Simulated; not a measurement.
Starting cell, SiO$_{2}$ (space group P6_322):

```xyz
12
Lattice="5.0119 0.0000 0.0000 -2.5059 4.3404 0.0000 0.0000 0.0000 8.5397" Properties=species:S:1:pos:R:3 pbc="T T T"
Si     2.5059     1.4468     8.0020
Si     0.0000     2.8936     3.7322
Si     2.5059     1.4468     4.8075
Si     0.0000     2.8936     0.5377
O      3.9809     1.7857     0.0000
O      2.9499     0.0000     4.2698
O      1.4749     2.5547     0.0000
O     -1.4749     2.5547     4.2698
O      2.0620     0.0000     0.0000
O      1.0310     1.7857     4.2698
O      2.5059     1.4468     6.4048
O      0.0000     2.8936     2.1349
```

A phonon eigenvector at Γ is frozen into this cell: atom i moves by Q times the vector below, so Q is the largest atomic displacement, in Å. The cell is held.

```
atom       x       y       z
----  ------  ------  ------
Si1    0.000   0.000   0.976
Si2    0.000   0.000  -0.976
Si3    0.000   0.000   0.976
Si4    0.000   0.000  -0.976
O5    -0.287   0.498   0.000
O6     0.575   0.000   0.000
O7    -0.287  -0.498   0.000
O8    -0.287   0.498   0.000
O9     0.575   0.000   0.000
O10   -0.287  -0.498   0.000
O11    0.000   0.000   1.000
O12    0.000   0.000  -1.000
```

All values below come from LDA (plane waves to 420 eV, PAW, scalar-relativistic). k mesh 6×6×3 (Γ-centred), Fermi-Dirac smearing 0.05 eV. Energies are smeared free energies. Compression counts positive. SiO2 was relaxed with its symmetry unable to fall, and keeps two weakly imaginary modes at Γ (about 20i cm⁻¹), other than the one frozen in here. This structure of SiO2 comes from the Materials Project and wasn't matched to a measured cell, so whether it has been observed is unchecked. ΔE is measured from the undisplaced structure.

What ΔE (eV/cell) and P (GPa) does the calculation give at Q (Å) = -0.100, -0.050, -0.017, 0.017, 0.033, 0.067?


```
Q (Å)   ΔE (eV/cell)  P (GPa)
------  ------------  -------
-0.100         0.699     0.58
-0.050         0.176     0.14
-0.017         0.020     0.01
0.017          0.020     0.01
0.033          0.078     0.06
0.067          0.312     0.26
```

(A displaced cell: forces are minus the slopes of the energy, force constants its curvatures, and phonons follow from these.)
